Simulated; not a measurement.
Input:

PI2:
```
PI2
1.0
   -1.82854    -0.87241    -6.82728
   -1.00706    -6.72162     0.00000
   -4.20790     0.00000     0.00000
P I
2 4
Direct
  0.03846   0.85887   0.38147
  0.96154   0.14113   0.61853
  0.34748   0.77134   0.57093
  0.65252   0.22866   0.42907
  0.80065   0.68223   0.82544
  0.19935   0.31777   0.17456
```

This is the LDA-relaxed structure. Tensor components refer to the Cartesian frame of this cell.

Problem. All from LDA in a plane-wave PAW code, unless another level is named. Predict the smallest direct gap on the standard path.

Solution. 1.35 eV.

Problem. Give the electron effective mass.

Solution. 0.45, 0.90, 4.1 mₑ (principal values).

Problem. Next, the hole effective mass?

Solution. 0.47, 1.3, 5.4 mₑ (principal values).

Problem. Give the valence-band maximum.

Solution. off the standard path, at k = (0.359, -0.297, 0.385).

Space group P-1. The workflow started from an entry of the Crystallography Open Database (COD, 120 K). Whether it is the stable phase at ambient conditions was not checked. Symmetry was held in the LDA relaxation; its stability against distortions is not shown here. A crystal of weakly bound molecules computed without a dispersion correction: the cell and the soft elastic constants depend strongly on that. Scalar-relativistic: spin–orbit coupling is off unless named, which matters more the heavier the elements.

Potentials: the later of the program's two PAW sets.
